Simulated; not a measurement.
Ta3Sn:
```yaml
crystal:
  lattice:
    - [0.00000, 3.31695, 3.31695]
    - [3.31695, 0.00000, 3.31695]
    - [3.31695, 3.31695, 0.00000]
  atoms:
    - { symbol: Sn, position: [0.00000, 0.00000, 0.00000] }
    - { symbol: Ta, position: [0.50000, 0.50000, 0.50000] }
    - { symbol: Ta, position: [0.25000, 0.25000, 0.25000] }
    - { symbol: Ta, position: [0.75000, 0.75000, 0.75000] }
```

This is the PBEsol-relaxed structure.

### Question
All from plane-wave PAW PBEsol, unless another level is named. Give the bulk modulus (Birch–Murnaghan fit).

### Answer
189 GPa.

### Question
Give the highest zone-centre frequency.

### Answer
23.6 meV.

### Question
What about the elastic constants (relaxed ions, GPa)?

### Answer
C11 = 148, C12 = 210, C44 = 72.2.

Space group Fm-3m. A made-up cell: these elements were put on the sites of a structure type; neither database checked (COD, Materials Project) lists it. COD files the formula under space group No. 223, so this cell is another polymorph or a model. Its standing as an ambient phase is unchecked. The PBEsol relaxation kept the symmetry of its start. At this level the phase is mechanically unstable. The run is not spin-polarised. As this level gives no gap, shear constants depend on the k-mesh and smearing (Fermi–Dirac, 0.1 eV here). Scalar-relativistic: spin–orbit coupling is off unless named, which matters more the heavier the elements.

Potentials: the earlier of the program's two PAW sets. The files were generated under PBE; for other functionals the program regenerates the frozen cores, and for LDA and PBEsol the local potential too.
